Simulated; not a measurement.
AgI (rock salt, space group No. 225) at seven volumes, DFT-HSE06 with PAW potentials, scaled uniformly. One row is withheld.

```json
[
 {"V (Å³/atom)": "26.530", "P (GPa)": "4.16", "gap on the k-mesh (eV)": "1.57"},
 {"V (Å³/atom)": "27.405", "P (GPa)": "?", "gap on the k-mesh (eV)": "?"},
 {"V (Å³/atom)": "28.279", "P (GPa)": "1.12", "gap on the k-mesh (eV)": "1.77"},
 {"V (Å³/atom)": "29.154", "P (GPa)": "-0.01", "gap on the k-mesh (eV)": "1.86"},
 {"V (Å³/atom)": "30.029", "P (GPa)": "-0.94", "gap on the k-mesh (eV)": "1.95"},
 {"V (Å³/atom)": "30.903", "P (GPa)": "-1.71", "gap on the k-mesh (eV)": "2.02"},
 {"V (Å³/atom)": "31.778", "P (GPa)": "-2.34", "gap on the k-mesh (eV)": "2.09"}
]
```

Fit the shown pressures and predict the withheld one.

Third-order Birch–Murnaghan: P = (3/2)B₀(x^(7/2) − x^(5/2))[1 + (3/4)(B′ − 4)(x − 1)] with x = (V₀/V)^(2/3). Least squares on the six rows gives V₀ = 29.145 Å³/atom, B₀ = 34.24 GPa, B′ = 5.45. At V = 27.405, x = 1.0419 and P = 2.49 GPa. The run itself gave 2.49 GPa.

Do the same for the gap.

A parabola in y = ln(V/V₀) gives E_g = 1.86 + (2.9)y + (-2)y² eV; at y = -0.0616 that is 1.67 eV. The run gave 1.67 eV.

Space group Fm-3m (rock salt). This is a known high-pressure phase of the composition, relaxed here at zero pressure and then scaled to the volumes above, without thermal motion. The cell was relaxed with HSE06 under the symmetry of its start; whether a distortion lowers the energy is not shown. The run is not spin-polarised. Scalar-relativistic: spin–orbit coupling is off unless named, which matters more the heavier the elements.

Potentials: the earlier of the program's two PAW sets. The files were generated under PBE; for other functionals the program regenerates the frozen cores, and for LDA and PBEsol the local potential too.
